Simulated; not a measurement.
**How the vibrations of SrC₂ change with volume**

All numbers below come from an electronic-structure code, DFT LDA, scalar-relativistic, plane waves, PAW. Settings: 420 eV plane-wave cutoff, Γ-centred 10×10×10 mesh, fixed occupations. No spin polarisation. Phonons by linear response, acoustic sum rule imposed.

The cell, relaxed at this level:
```
CELL_PARAMETERS angstrom
-1.99570 1.99570 3.34222
1.99570 -1.99570 3.34222
1.99570 1.99570 -3.34222
ATOMIC_POSITIONS crystal
Sr 0.00000 0.00000 0.00000
C 0.40637 0.40637 0.00000
C 0.59363 0.59363 0.00000
```

Cells at 0.98 and 1.02 times the equilibrium volume were relaxed in shape and atoms as far as symmetry leaves them free; γ = −d ln ν / d ln V, modes matched by rank.

Question: Give the optical frequencies at Γ without the LO field (cm⁻¹) at the three volumes and the mode Grüneisen parameters.

Answer:
```tsv
0.98 V	V	1.02 V	γ	degeneracy
217	207	197	2.46	2
250	245	240	1.09	2
262	254	246	1.52	1
1896	1892	1888	0.11	1
```

Question: What pressures hold the two strained cells, and what bulk modulus follows?

Answer: 1.22 GPa at 0.98 V and -1.09 GPa at 1.02 V, so B = −dP/d ln V ≈ 58 GPa.

Question: How does the gap respond?

Answer: It is 1.19, 1.27 and 1.34 eV at 0.98, 1 and 1.02 V: dE_g/d ln V = 3.7 eV.

Question: And the dielectric constants (a third of the trace)?

Answer: ε∞: 3.87, 3.81, 3.76; ε0: 9.2, 9.5, 9.9, in order of rising volume.

Wall times, where recorded: LDA fixed-volume relaxation (2 runs, 3 atoms), 17 to 18 s each; LDA cell relaxation (3 atoms), 71 s; LDA phonon run (3 runs), 2.2 to 4.9 min each. They ran on one thread of Arm Neoverse N1 or Intel Xeon Platinum 8488C (Sapphire Rapids). This isn't a like-for-like benchmark. The hosts were shared, so the times are rough. The program was a development build.
